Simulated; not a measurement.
According to DFT-HSE06 with PAW potentials, AlN in the hexagonal phase (P6_3mc; Al on 2a, Al on 2b, N on 2a, N on 2b) relaxes to a = 3.095 Å, c = 10.020 Å. Al on 2a has 4 nearest neighbours from 1.89 Å (tetrahedral); Al on 2b has 4 nearest neighbours from 1.89 Å (tetrahedral); N on 2a has 4 nearest neighbours from 1.89 Å (tetrahedral); N on 2b has 4 nearest neighbours from 1.89 Å (tetrahedral).

It is gapped at this level: 5.31 eV (indirect). The valence maximum lies at Γ and the conduction minimum at M (3 equivalent valleys).

The bulk modulus is 212 GPa. Bader charges are Al +2.47, N -2.47 e.

The cell is a constructed one: a structure type filled with these elements. Its sites differ from those of the usual phase in this space group: another stacking or structure type. The HSE06 relaxation kept the symmetry of its start; its stability against distortions is not shown here. The hybrid was solved on a coarse mesh, the path and, where they were found, the r²SCAN edge points; its band edges are the extreme levels among these.

Potentials: the later of the program's two PAW sets.
